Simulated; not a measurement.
SnO2:
Space group P4₂/mnm (No. 136); a = 4.769 Å, b = 4.769 Å, c = 3.211 Å, α = 90.00°, β = 90.00°, γ = 90.00°

```tsv
atom	site	symmetry	x	y	z
Sn	2a	m.mm	0.0000	0.0000	0.0000
O	4g	m.2m	0.1937	0.1937	0.5000
```

Relaxed with PBEsol.

Question: Which orbitals make up the states near the band edges at the PBEsol level (PAW)?

Answer: Top 1 eV of the valence band: O 2p 98 %. Bottom 1 eV of the conduction band: Sn 5s 52 %, O 2s 25 %, O 2p 18 %. Projections are on Löwdin-orthogonalised atomic valence shells; empty p or d shells of many metals are not among them.

Question: Tabulate the density of states.

Answer: States/eV per cell of 6 atoms, in 0.25 eV bins, energy from the valence-band maximum.

| E (eV) | total | O 2p | Sn 5s | Sn 5p |
|---|---|---|---|---|
| -7.85 | 1.08 | 0.63 | 0.38 | 0.03 |
| -7.60 | 2.04 | 1.20 | 0.71 | 0.07 |
| -7.35 | 2.10 | 1.23 | 0.70 | 0.07 |
| -7.10 | 1.74 | 1.02 | 0.55 | 0.07 |
| -6.85 | 2.02 | 1.20 | 0.62 | 0.07 |
| -6.60 | 1.18 | 0.70 | 0.34 | 0.05 |
| -6.35 | 1.02 | 0.62 | 0.28 | 0.05 |
| -6.10 | 1.18 | 0.73 | 0.28 | 0.07 |
| -5.85 | 0.92 | 0.57 | 0.21 | 0.05 |
| -5.60 | 0.80 | 0.51 | 0.16 | 0.06 |
| -5.35 | 1.40 | 0.98 | 0.11 | 0.24 |
| -5.10 | 1.92 | 1.39 | 0.10 | 0.36 |
| -4.85 | 2.57 | 1.88 | 0.09 | 0.51 |
| -4.60 | 2.50 | 1.85 | 0.08 | 0.47 |
| -4.35 | 2.88 | 2.17 | 0.07 | 0.54 |
| -4.10 | 3.76 | 2.89 | 0.06 | 0.69 |
| -3.85 | 4.29 | 3.32 | 0.06 | 0.74 |
| -3.60 | 3.37 | 2.66 | 0.05 | 0.53 |
| -3.35 | 3.27 | 2.62 | 0.04 | 0.47 |
| -3.10 | 2.97 | 2.44 | 0.03 | 0.37 |
| -2.85 | 3.15 | 2.66 | 0.02 | 0.33 |
| -2.60 | 3.00 | 2.55 | 0.03 | 0.28 |
| -2.35 | 2.85 | 2.47 | 0.02 | 0.23 |
| -2.10 | 3.51 | 3.11 | 0.02 | 0.22 |
| -1.85 | 4.46 | 4.10 | 0.02 | 0.15 |
| -1.60 | 5.12 | 4.82 | 0.02 | 0.09 |
| -1.35 | 7.34 | 7.03 | 0.02 | 0.06 |
| -1.10 | 7.90 | 7.64 | 0.02 | 0.05 |
| -0.85 | 10.24 | 10.02 | 0.01 | 0.04 |
| -0.60 | 3.62 | 3.54 | 0.00 | 0.03 |
| -0.35 | 1.20 | 1.18 | 0.00 | 0.01 |
| -0.10 | 0.28 | 0.28 | 0.00 | 0.00 |
| 0.15 | 0.00 | 0.00 | 0.00 | 0.00 |
| 0.40 | 0.00 | 0.00 | 0.00 | 0.00 |
| 0.65 | 0.00 | 0.00 | 0.00 | 0.00 |
| 0.90 | 0.00 | 0.00 | 0.00 | 0.00 |
| 1.15 | 0.01 | 0.00 | 0.00 | 0.00 |
| 1.40 | 0.03 | 0.01 | 0.02 | 0.00 |
| 1.65 | 0.06 | 0.01 | 0.03 | 0.00 |
| 1.90 | 0.08 | 0.02 | 0.04 | 0.00 |
| 2.15 | 0.11 | 0.03 | 0.05 | 0.01 |
| 2.40 | 0.14 | 0.04 | 0.06 | 0.01 |
| 2.65 | 0.18 | 0.05 | 0.08 | 0.01 |
| 2.90 | 0.22 | 0.06 | 0.09 | 0.02 |
| 3.15 | 0.27 | 0.08 | 0.12 | 0.02 |
| 3.40 | 0.33 | 0.10 | 0.14 | 0.03 |
| 3.65 | 0.41 | 0.13 | 0.17 | 0.03 |
| 3.90 | 0.59 | 0.19 | 0.25 | 0.05 |
| 4.15 | 0.66 | 0.22 | 0.28 | 0.05 |
| 4.40 | 0.76 | 0.25 | 0.34 | 0.06 |
| 4.65 | 1.57 | 0.50 | 0.71 | 0.14 |
| 4.90 | 2.20 | 0.69 | 1.00 | 0.23 |
| 5.15 | 1.83 | 0.59 | 0.82 | 0.19 |
| 5.40 | 1.65 | 0.55 | 0.74 | 0.17 |
| 5.65 | 1.55 | 0.53 | 0.71 | 0.14 |

Space group P4_2/mnm (rutile). The cell was relaxed with PBEsol under the symmetry of its start. Spin–orbit coupling is left out wherever it is not named.

Potentials: the earlier of the program's two PAW sets. The files were generated under PBE; for other functionals the program regenerates the frozen cores, and for LDA and PBEsol the local potential too.
